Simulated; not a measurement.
**Two runs on NbCd3**

The cell comes from COD entry 2310296, which wasn't checked; take it as a given geometry.

First run: DFT, PBE, all-electron PAW with datasets made for the crystal, scalar-relativistic.

Command: `dft run input.yaml --threads 1 --pin off --max-ram 4096MiB --backend cpu --events-out ev --progress --plain --runs-dir out` The run took 35 s on 1 thread of Intel(R) Xeon(R) CPU @ 2.60GHz (Ice Lake), on a shared host, peak memory 0.73 GiB.

```yaml
crystal:
  lattice:
    - [4.215, 0.0, 0.0]
    - [0.0, 4.215, 0.0]
    - [0.0, 0.0, 4.215]
  atoms:
    - { symbol: Nb, position: [0.0, 0.0, 0.0] }
    - { symbol: Cd, position: [0.0, 0.5, 0.5] }
    - { symbol: Cd, position: [0.5, 0.0, 0.5] }
    - { symbol: Cd, position: [0.5, 0.5, 0.0] }
kpoints:
  mp_grid: { grid: [9, 9, 9] }
  band_path:
    path:
      - [0.0, 0.0, 0.0]
      - [0.0, 0.5, 0.0]
      - [0.5, 0.5, 0.0]
      - [0.0, 0.0, 0.0]
      - [0.5, 0.5, 0.5]
      - [0.0, 0.5, 0.0]
      - [0.5, 0.5, 0.5]
      - [0.5, 0.5, 0.0]
    npoints: 8
scf:
  occupations: { method: fermi_dirac, width: 0.08 }
hamiltonian:
  xc: pbe
  pseudopotentials: { kind: all_electron, datasets: crystal }
output:
  forces: true
  stress: true
  eigenvalues: true
  efg: { contact_densities: true }
```

Result: converged; pressure 7.19 GPa; 11 SCF iterations.

Spin polarisation is left out, and whether a magnetic state lies lower isn't shown here.

The input is then changed:

```diff
@@ -10,5 +10,5 @@
     - { symbol: Cd, position: [0.5, 0.5, 0.0] }
 kpoints:
-  mp_grid: { grid: [9, 9, 9] }
+  mp_grid: { grid: [4, 4, 4] }
   band_path:
     path:
```

**Question.** Predict the outcome of the changed run.

**Answer.** It converged; energy at zero smearing +1.1 meV/atom from the first run; pressure 7.17 GPa; 11 SCF iterations.
